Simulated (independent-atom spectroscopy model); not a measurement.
## X-ray reflectivity of WSe₂ / SiO₂

Calculated: specular X-ray reflectivity by Parratt recursion with Névot-Croce roughness and Henke factors; no beam divergence or background; θ is the grazing angle of incidence, not 2θ. Photon energy 8047.8 eV; layers from the top.

| layer | density (g/cm³) | thickness (nm) | roughness of its top (nm) |
| --- | --- | --- | --- |
| WSe₂ | 8.45 | 2.85 | 0.74 |
| SiO₂ | 2.2 | substrate | 0.87 |

```
θ (°)  log₁₀ R
  0.1    -0.02
 0.15    -0.03
  0.2    -0.05
 0.25    -0.47
  0.3    -0.72
 0.35    -0.91
  0.4    -1.09
 0.45    -1.24
  0.5    -1.39
 0.55    -1.54
  0.6    -1.69
 0.65    -1.83
  0.7    -1.98
 0.75    -2.13
  0.8    -2.28
 0.85    -2.44
  0.9    -2.60
 0.95    -2.76
    1    -2.94
 1.05    -3.11
  1.1    -3.30
 1.15    -3.50
  1.2    -3.70
 1.25    -3.91
  1.3    -4.13
 1.35    -4.36
  1.4    -4.59
 1.45    -4.82
  1.5    -5.03
 1.55    -5.21
  1.6    -5.34
 1.65    -5.44
  1.7    -5.50
 1.75    -5.56
  1.8    -5.62
 1.85    -5.68
  1.9    -5.75
 1.95    -5.84
    2    -5.93
 2.05    -6.03
  2.1    -6.14
 2.15    -6.27
  2.2    -6.40
 2.25    -6.54
  2.3    -6.68
 2.35    -6.84
  2.4    -7.00
 2.45    -7.16
  2.5    -7.34
 2.55    -7.51
  2.6    -7.69
 2.65    -7.88
  2.7    -8.07
 2.75    -8.26
  2.8    -8.45
 2.85    -8.63
  2.9    -8.82
```

The reflectivity stays below one half from 0.25° on. Away from its ends the grid shows no minima deeper than 0.02 in log₁₀ R, and log₁₀ R is -8.8 at 2.9°.
